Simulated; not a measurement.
**SiMo3: ⁹⁷Mo nuclear quadrupole resonance**

Cell: a structure deposited in the COD, ions relaxed with PBE at fixed cell.

```cif
data_SiMo3
_symmetry_space_group_name_H-M 'Pm-3n'
_symmetry_Int_Tables_number 223
_cell_length_a 4.8930
_cell_length_b 4.8930
_cell_length_c 4.8930
_cell_angle_alpha 90.000
_cell_angle_beta 90.000
_cell_angle_gamma 90.000
loop_
_atom_site_label
_atom_site_type_symbol
_atom_site_symmetry_multiplicity
_atom_site_Wyckoff_symbol
_atom_site_fract_x
_atom_site_fract_y
_atom_site_fract_z
Si Si 2 a 0.0000 0.0000 0.0000
Mo Mo 6 c 0.2500 0.0000 0.5000
```

One atom of each set is listed.

Method: Kohn–Sham DFT, r2SCAN, plane waves and PAW, scalar-relativistic, 500 eV cutoff, Γ-centred 10×10×10 k-points, Fermi–Dirac smearing 0.05 eV.

⁹⁷Mo: I = 5/2, Q = 255.0 mb (year-2017 value). Static lattice, zero field.

**Question.** At which frequencies do the ⁹⁷Mo NQR lines lie?

**Answer.** For I = 5/2 and η = 0 the lines are 3|C_Q|/20 and twice that; η pulls their ratio below 2.

```csv
site,atoms,V_zz (10²¹ V/m²),C_Q (MHz),η,line frequencies (MHz)
Mo,6,4.53,27.9,0.00,"4.19, 8.38"
```

**Question.** And for ⁹⁵Mo (I = 5/2, Q = -22.00 mb) on Mo?

**Answer.** C_Q scales with Q to -2.41 MHz, with lines at 0.362, 0.723 MHz.

An axis of threefold or higher order runs through Mo, so V_zz lies along it and η is zero.

The run finds no gap above 0.1 eV (a metal, or nearly one), so the gradients can move by 10 % or more with the k-mesh. Without spin–orbit coupling (the program notes it for Mo) the gradients can shift by some per cent, and by up to a factor of two, as the program warns.

The run behind this (8 atoms in its input) took 22 s on one thread of Intel Xeon 6975P-C (Granite Rapids), with a peak memory of 0.8 GiB. The command was `dft run input.yaml --threads 1 --pin off --max-ram 3072MiB --backend cpu --events-out ev --progress --plain --runs-dir out`. The host was shared with other jobs. The program was a development build.
